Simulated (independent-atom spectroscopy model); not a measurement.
# BaPrMn₂O₅: X-ray fluorescence

Material: BaPrMn₂O₅, density 6.009 g/cm³ (from a DFT-relaxed cell). Calculated with the Sherman equation for a thick sample under monochromatic light: primary fluorescence only, ideal detector. Only a fixed set of main lines is modelled (Kα, Kβ; from Sc Lℓ, Lη, Lα, Lβ1-4,6,15, Lγ1-3; from Gd Mα and Mβ, which are rough), and Siegbahn partners within 80 eV are merged at their weighted mean. Lines under 1 keV or 0.3 % are left out.

Conditions: 40 keV photons, incidence 90°, take-off 30° from the surface.

| energy (keV) | assignment | relative intensity | depth (μm) |
| --- | --- | --- | --- |
| 4.465 | Ba Lα1,2 | 0.51 | 3.1 |
| 4.827 | Ba Lβ1 | 0.32 | 3.8 |
| 31.817 | Ba Kα2 | 53.2 | 70 |
| 32.194 | Ba Kα1 | 100.0 | 71 |
| 36.353 | Ba Kβ1,3 | 35.1 | 85 |
| 37.257 | Ba Kβ2 | 7.8 | 88 |

The depth is the 1/e sampling depth of each line in this geometry.

No peak is listed for Pr, Mn, O: its lines are not excited, lie outside the range or fall under the cut.
